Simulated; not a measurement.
A distorted cell of YOF (space group R-3m):

```
YOF
1.0
    3.73767     2.15794    12.38231
    0.00000     2.15794    12.38231
    1.86884    -1.07897    12.38231
Y O F
4 4 4
Direct
  0.63018   0.73965   0.73965
  0.12802   0.74395   0.74395
  0.87198   0.25605   0.25605
  0.36982   0.26035   0.26035
  0.68771   0.62458   0.62458
  0.19109   0.61782   0.61782
  0.80891   0.38218   0.38218
  0.31229   0.37542   0.37542
  0.93075   0.13849   0.13849
  0.43883   0.12234   0.12234
  0.56117   0.87766   0.87766
  0.06925   0.86151   0.86151
```

Level of theory: LDA (plane waves to 420 eV, PAW, scalar-relativistic). k mesh 10×10×10 (Γ-centred), Fermi-Dirac smearing 0.05 eV. Stress and pressure are positive under compression. YOF is run without spin polarisation. YOF was relaxed with its symmetry unable to fall.

Problem. Predict the force on every atom, in eV/Å.

Solution. 
```tsv
atom	Fx	Fy	Fz
Y1	0.000	0.000	2.300
Y2	0.000	0.000	-2.692
Y3	0.000	0.000	2.692
Y4	0.000	0.000	-2.300
O5	0.000	0.000	-0.871
O6	0.000	0.000	0.526
O7	0.000	0.000	-0.526
O8	0.000	0.000	0.871
F9	0.000	0.000	-2.351
F10	0.000	0.000	1.637
F11	0.000	0.000	-1.637
F12	0.000	0.000	2.351
```

Problem. What is the stress tensor (GPa)?

Solution. 
```
   1.53     0.00     0.00
   0.00     1.53     0.00
   0.00     0.00     3.74
```
The pressure, a third of the trace, is 2.27 GPa.

(A displaced cell: forces are minus the slopes of the energy, force constants its curvatures, and phonons follow from these.)
